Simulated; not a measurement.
# K2PdC2: what symmetry allows forces and stress to be

```
K Pd C
1.0
     4.88055   -0.10851    0.00215
    -2.53424    4.17242   -0.00214
     0.00221   -0.00126    5.26513
K Pd C
2 1 2
Direct
  0.68649 0.30256 0.76492
  0.30256 0.68649 0.23508
  0.96400 0.96400 0.00000
  0.03595 0.01100 0.60517
  0.01100 0.03595 0.39483
```

These are results of an electronic-structure code, DFT PBEsol, scalar-relativistic, plane waves, PAW, not measurements.

Settings: cutoff 420 eV, Γ-centred mesh 6×6×6 on the computed 5-atom cell, Gaussian smearing of 0.02 eV; no spin polarisation.

This distorted cell has space group C2, with 2 operations.

Q: Without a calculation: in which directions can each atom feel a force?

A: A force must be left unchanged by every operation that keeps its atom in place, so it lies in the space that those operations leave fixed. Atoms that the group maps onto each other feel forces of one size.
```
atom site symmetry operations at the site equivalent to atom allowed force (Cartesian)
  K1              1                       1                   1              any direction
  K2              1                       1                   1              any direction
 Pd3              2                       2                   3   along (0.50, 0.87, 0.00)
  C4              1                       1                   4              any direction
  C5              1                       1                   4              any direction
```

That leaves 7 independent force components of 15, tied by 1 condition that the forces sum to zero, so 6 remain. A relaxation in this cell that keeps the symmetry moves the atoms in these directions alone.

Q: And the stress tensor?

A: It must be invariant under the point group, which leaves 4 independent components. Linear relations between components hold in this frame.

Q: Do the computed values obey this?

A: Yes. Forces (eV/Å):
```
K1   -0.300   0.215  -0.433
K2    0.336  -0.152   0.433
Pd3   0.731   1.265   0.000
C4    1.584  -1.800  15.438
C5   -2.351   0.472 -15.438
```

Stress (GPa, compression positive, xx yy zz yz xz xy): 4.12 3.31 21.23 -2.86 4.95 -0.70. The program imposes the same operations on density, forces and stress, so this confirms the analysis and is no independent test of the calculation.

Some atoms are far too close here, so the PAW spheres overlap strongly and the numbers are rough.

Run time: the PBEsol single point behind this (5 atoms in its input) took 18 s on one thread (processor not recorded). The program was a development build.
